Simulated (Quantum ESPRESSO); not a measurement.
```yaml
crystal:
  lattice:
    - [3.61712, 2.08835, 6.85486]
    - [-3.61712, 2.08835, 6.85486]
    - [0.00000, -4.17669, 6.85486]
  atoms:
    - { symbol: K, position: [0.14235, 0.14235, 0.14235] }
    - { symbol: K, position: [0.85765, 0.85765, 0.85765] }
    - { symbol: Ca, position: [0.34104, 0.34104, 0.34104] }
    - { symbol: Ca, position: [0.65896, 0.65896, 0.65896] }
    - { symbol: Cl, position: [0.29637, 0.93946, 0.53574] }
    - { symbol: Cl, position: [0.70363, 0.06054, 0.46426] }
    - { symbol: Cl, position: [0.53574, 0.29637, 0.93946] }
    - { symbol: Cl, position: [0.46426, 0.70363, 0.06054] }
    - { symbol: Cl, position: [0.93946, 0.53574, 0.29637] }
    - { symbol: Cl, position: [0.06054, 0.46426, 0.70363] }
```
The cell comes from the Materials Project (a computed structure). It is KCaCl3 in R-3; whether this form has been observed was not checked. Stability against distortions was not tested.

A lattice sum over point charges, one formal value an element (K +1, Ca +2, Cl -1), with no Sternheimer factor, costs far less than a self-consistent run. Taken along the main axis of each site's self-consistent tensor, it gives:

| site | V along that axis, point charges (a.u.) |
|---|---|
| Cl (atoms 5, 6, 7, 8, 9, 10) | -0.022 |

### Question
How do the values of a PBE PAW density (pw.x of a modified build of Quantum ESPRESSO, JTH datasets) with the all-electron reconstruction of Petrilli and co-workers compare?

### Answer
```json
[
 {"site": "Cl", "Vzz, PAW (a.u.)": "-0.267", "PAW over point charges": "12"}
]
```
  Cores are frozen. Against all-electron runs on small test molecules, this scheme's |Vzz| missed by −3 to −9 % on Cl.
